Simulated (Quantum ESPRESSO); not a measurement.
Field gradients of BaAl2O4 from a PBE PAW density (pw.x of a modified build of Quantum ESPRESSO, JTH datasets) with the all-electron reconstruction of Petrilli and co-workers, 22.5 Ha, k-mesh 5×5×3 through Γ:

```
Al2BaO4
1.0
    5.22700     0.00000     0.00000
   -2.61350     4.52671     0.00000
    0.00000     0.00000     8.80200
Ba Al O
2 4 8
Direct
  0.00000   0.00000   0.25000
  0.00000   0.00000   0.75000
  0.33333   0.66667   0.05234
  0.66667   0.33333   0.55234
  0.33333   0.66667   0.44766
  0.66667   0.33333   0.94766
  0.33333   0.66667   0.25000
  0.66667   0.33333   0.75000
  0.34983   0.00000   0.00000
  0.34983   0.34983   0.50000
  0.00000   0.34983   0.00000
  0.65017   0.00000   0.50000
  0.65017   0.65017   0.00000
  0.00000   0.65017   0.50000
```
The cell was made here from an entry of the Crystallography Open Database (unchecked): atoms relaxed with PBE in the measured cell (PBE without dispersion, pw.x of Quantum ESPRESSO, symmetry kept).  Stability against distortions was not tested.

Vzz is the sum of three terms, each taken along its main axis: the smooth valence density, the ions (nucleus and frozen core) with the augmentation charges of all other spheres, and the all-electron minus smooth density in the atom's own sphere. The split hangs on the datasets.  Cores are frozen. Against all-electron runs on small test molecules, this scheme's |Vzz| missed by −7 % on Al, −2 to +6 % on O. Ba had no test against all-electron runs. Spin–orbit coupling is left out, a limit on Ba.

```json
[
 {"site": "Ba (atoms 1, 2)", "smooth valence density": "-0.095", "ions and other spheres": "0.078", "own sphere": "…", "Vzz (a.u.)": "…"},
 {"site": "Al (atoms 3, 4, 5, 6)", "smooth valence density": "0.093", "ions and other spheres": "-0.083", "own sphere": "…", "Vzz (a.u.)": "…"},
 {"site": "O1 (atoms 7, 8)", "smooth valence density": "-0.260", "ions and other spheres": "0.337", "own sphere": "…", "Vzz (a.u.)": "…"},
 {"site": "O2 (atoms 9, 10, 11, 12, 13, 14)", "smooth valence density": "-0.065", "ions and other spheres": "0.144", "own sphere": "…", "Vzz (a.u.)": "…"}
]
```

Q: Some entries are withheld; supply them.

A: 
- Ba (atoms 1, 2), own sphere: -1.414
- Ba (atoms 1, 2), Vzz (a.u.): -1.431
- Al (atoms 3, 4, 5, 6), own sphere: 0.053
- Al (atoms 3, 4, 5, 6), Vzz (a.u.): 0.063
- O1 (atoms 7, 8), own sphere: 0.159
- O1 (atoms 7, 8), Vzz (a.u.): 0.236
- O2 (atoms 9, 10, 11, 12, 13, 14), own sphere: 0.220
- O2 (atoms 9, 10, 11, 12, 13, 14), Vzz (a.u.): 0.300
